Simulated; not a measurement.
Given:

Bi2S3:
```yaml
crystal:
  lattice:
    - [3.99618, 0.00000, 0.00000]
    - [-1.99809, 3.46079, 0.00000]
    - [0.00000, 0.00000, 9.55135]
  atoms:
    - { symbol: Bi, position: [0.33333, 0.66667, 0.19350] }
    - { symbol: Bi, position: [0.66667, 0.33333, 0.80650] }
    - { symbol: S, position: [0.00000, 0.00000, 0.00000] }
    - { symbol: S, position: [0.33333, 0.66667, 0.65583] }
    - { symbol: S, position: [0.66667, 0.33333, 0.34417] }
```

This is the PBEsol-relaxed structure.

Problem. All from the unnamed program at the PBEsol level (PAW), unless another level is named. Estimate the electron effective mass.

Solution. 0.14, 0.14, 22 mₑ (principal values).

Problem. Next, the hole effective mass?

Solution. 0.86, 2.4, 2.4 mₑ (principal values).

Problem. Give the valence-band maximum.

Solution. at Γ.

Space group P-3m1 (La2O3 or Ni2Al3 type). A made-up cell: these elements were put on the sites of a structure type; neither database checked (COD, Materials Project) lists it. COD files the formula under space group No. 62. Its standing as an ambient phase is unchecked. The PBEsol relaxation kept the symmetry of its start; whether a distortion lowers the energy is not shown. Scalar-relativistic: spin–orbit coupling is off unless named, which matters more the heavier the elements.

Potentials: the earlier of the program's two PAW sets. The files were generated under PBE; for other functionals the program regenerates the frozen cores, and for LDA and PBEsol the local potential too.

Edges and masses are those of Kohn–Sham bands, whose gap is no quasiparticle gap.
